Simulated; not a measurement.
Values for one crystal, relaxed and computed with PBEsol in a plane-wave PAW code; other levels are named.

```yaml
volume_per_atom: 14.35 Å³
electronic_character: metallic (no gap)
Density of states at the Fermi level: 1.1 states/eV per atom (mean over ±0.08 eV)
Pressure derivative B′: 4.4
Young's modulus: 350 GPa
highest_zone_centre_frequency: 216 cm⁻¹
Gap with spin–orbit coupling: none (metallic)
```

Q: Pick the material that matches.
A. NbAg, rock salt
B. ZrTa, rock salt
C. ZrTa, L1₀ or tetragonal B2
D. MoRu, L1₀ or tetragonal B2

A: D, MoRu, L1₀ or tetragonal B2

Space group P4/mmm (L1₀ or tetragonal B2). The start of the workflow was typed in or built on a structure type; neither database checked (COD, Materials Project) lists it. Whether it is the stable phase at ambient conditions was not checked. The cell was relaxed with PBEsol under the symmetry of its start; of distortions, only those at the zone centre were tested. No spin polarisation was allowed. As this level gives no gap, phonon frequencies hold no LO–TO term and depend on the k-mesh and smearing (Fermi–Dirac, 0.1 eV here). On the denser mesh and wider smearing of the elastic run this cell carries a stress of 0.3 GPa. Scalar-relativistic: spin–orbit coupling is off unless named, which matters more the heavier the elements.

Potentials: the earlier of the program's two PAW sets. The files were generated under PBE; for other functionals the program regenerates the frozen cores, and for LDA and PBEsol the local potential too.
